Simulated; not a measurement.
Input file for the program:

Input:
```yaml
crystal:
  lattice:
    - [0.0, 1.9302639145, 1.9302639145]
    - [1.9302639145, 0.0, 1.9302639145]
    - [1.9302639145, 1.9302639145, 0.0]
  atoms:
    - { symbol: Re, position: [0.0, 0.0, 0.0] }
kpoints:
  mp_grid: { grid: [18, 18, 18] }
  band_path:
    path:
      - [[0.0, 0.0, 0.0], [0.5, 0.0, 0.5], [0.625, 0.25, 0.625]]  # Γ-X-U
      - [[0.375, 0.375, 0.75], [0.0, 0.0, 0.0], [0.5, 0.5, 0.5], [0.5, 0.25, 0.75], [0.5, 0.0, 0.5]]  # K-Γ-L-W-X
    npoints: 18
basis: { xc_grid: 2 }
hamiltonian:
  xc: lda
  pseudopotentials: { kind: paw }
scf:
  n_extra_bands: 8
  convergence: { dr2_threshold: 0.0000000001 }
  occupations: { method: gaussian, width: 0.1 }
checkpoint: { write: metal.run }
output:
  forces: true
  stress: true
  eigenvalues: true
  cutoff_correction: 700 eV
  dos:
    e_range: [-15.0, 12.0]
    de: 0.05
    nscf_kmesh: { grid: [28, 28, 28] }
    projected: { site_lists: { cell: [Re] } }
```

Output (shortened):

```
Pseudopotential: Re, paw, valence charge 15
Functional definition: SPW92
Crystal: 1 atoms, lattice volume = 14.384 Å³
Basis set: ecut = 420 eV, 283 PW (Γ), exchange–correlation on 40×40×40 points (8 copies of the dense FFT grid, shifted against one another)
Bands: 16, of which v1, the nominal top of the filled ones, is band 8 counted from 1 (7 counted from 0)
Symmetry: 48 space group operations
Space group: Fm-3m (ITA 225), of the structure as read, at distance tolerance 2.4e-5 Å
k-points: 195 of 5832
SCF iter   1: F=—  HF=-10607.580120 eV  |F-HF|=—  |Δ(HF+E_count)|=         —  Δρ=8.24e-3  dr2=4.54e-3  ethr=1.77e-3  ⟨swp⟩=5.0  Hψ=16077  notcnv=0  defer=220
preconditioner: auto → none
SCF iter   2: F=—  HF=-10607.578844 eV  |F-HF|=—  |Δ(HF+E_count)|=   1.28e-3  Δρ=3.50e-3  dr2=3.54e-4  ethr=3.03e-5  ⟨swp⟩=1.1  Hψ=4739  notcnv=0  defer=237
SCF iter   3: F=—  HF=-10607.578904 eV  |F-HF|=—  |Δ(HF+E_count)|=   5.98e-5  Δρ=1.17e-3  dr2=3.95e-5  ethr=2.36e-6  ⟨swp⟩=1.0  Hψ=2652  notcnv=0  defer=237
SCF iter   4: F=—  HF=-10607.578913 eV  |F-HF|=—  |Δ(HF+E_count)|=   9.43e-6  Δρ=2.89e-5  dr2=3.22e-8  ethr=2.64e-7  ⟨swp⟩=1.0  Hψ=2652  notcnv=0  defer=237
SCF iter   5: F=—  HF=-10607.578912 eV  |F-HF|=—  |Δ(HF+E_count)|=   1.57e-6  Δρ=5.17e-6  dr2=1.12e-9  ethr=2.15e-10  ⟨swp⟩=2.0  Hψ=4118  notcnv=0  defer=237
SCF iter   6: F=-10607.578912 eV  HF=-10607.578912 eV  |F-HF|=1.64e-11  |Δ(HF+E_count)|=  3.84e-10  Δρ=9.60e-7  dr2=2.67e-11  ethr=1.00e-12  ⟨swp⟩=7.8  Hψ=12124  notcnv=0
SCF 1 converged in 6 iterations: F = -10607.578912 eV  dr2 = 2.67e-11
NSCF: frozen V_eff on 110 k-points
NSCF: frozen V_eff on 624 k-points
SCF converged after 6 iterations
Free energy (F): -10607.578912 eV
Harris-Foulkes:  -10607.578912 eV  (|F-HF|=1.64e-11)
Internal energy: -10607.574632 eV  (E = F + TS)
E sigma→0 (E₀):  -10607.576772 eV
Entropy (-TS):   -0.004280 eV (-4.280 meV/atom)
Estimated correction to a cutoff of 700 eV: -0.002266 eV
Fermi energy:    24.531033 eV
--- Per-component energies (eV) ---
  E_band       = -67.512524
  E_kinetic    = 543.593629
  E_local      = -745.174611  (includes V_loc(G=0)·N_el)
  E_nonlocal   = 53.895352
  E_hartree    = 267.235079
  E_xc         = -401.641478
  E_vxc        = -305.662030  (∫ρ·V_xc dr)
  E_paw        = -8401.895328  (= ΣΔE_a)
  E_vpaw       = -148.634813  (= ΣTr[D̂ρ^β])
  E_aug_tail   = -0.000080  (compensation charges beyond the density's cutoff)
  E_ewald      = -1923.906271
  E_core_change = 0.319076  (= ΣΔE_core)
  E_smearing   = -0.004280  (= −TS)
  E_closure    = 0.000000  (closes the sum)
  Σ components = -10607.578912   (vs F -10607.578912, Δ=0.00e0)
  [band-id]    e_kinetic+e_local+e_nonlocal+2·e_hartree+e_vxc+e_vpaw+e_augmentation_tail = -67.512395   (vs E_band -67.512524, Δ=1.29e-4)
--- Forces (eV/Å), atoms counted from 1 ---
  atom   1  Re     0.00000000     0.00000000     0.00000000
  max |Σ_I F_I| component: 0.0 eV/Å
--- Stress (GPa, compression-positive) ---
       -0.000604       0.000000       0.000000
        0.000000      -0.000604       0.000000
        0.000000       0.000000      -0.000604
  P = ⅓ Tr σ = -0.0006 GPa (-0.006 kbar)
--- Band table (eV; the first three rows and the last of 195) ---
  k-point 0: bands = ["-55.4991", "-16.7165", "-16.7165", "-16.7165", "14.2924", "22.5488", "22.5488", "22.5488", "25.8376", "25.8376", "37.6508", "43.2820", "43.2820", "43.2820", "48.4090", "60.5421"]
  k-point 1: bands = ["-55.4953", "-16.7592", "-16.7219", "-16.7219", "14.4427", "22.4454", "22.6186", "22.6186", "25.7777", "25.7777", "37.9400", "42.6460", "43.5533", "43.5533", "49.2459", "58.7459"]
  k-point 2: bands = ["-55.4840", "-16.8813", "-16.7376", "-16.7376", "14.8754", "22.1816", "22.8007", "22.8007", "25.6438", "25.6438", "38.7208", "41.4234", "44.3416", "44.3416", "50.9880", "55.9938"]
  k-point 194: bands = ["-55.3256", "-17.6515", "-17.5197", "-17.2153", "19.3223", "20.6797", "21.8812", "24.8329", "29.3072", "34.9035", "34.9843", "35.9286", "40.3079", "49.9721", "50.1855", "52.6511"]
```

Cost: very roughly 9 core-seconds on shared cores.

The workflow started from an entry of the Crystallography Open Database (COD), which files this formula under 2 space groups. It is not the phase usual at ambient conditions (space group No. 194). The LDA relaxation kept the symmetry of its start; its stability against distortions is not shown here. No spin polarisation was allowed. Scalar-relativistic: spin–orbit coupling is off unless named, which matters more the heavier the elements.

Potentials: the later of the program's two PAW sets.

The program is a plane-wave DFT code.
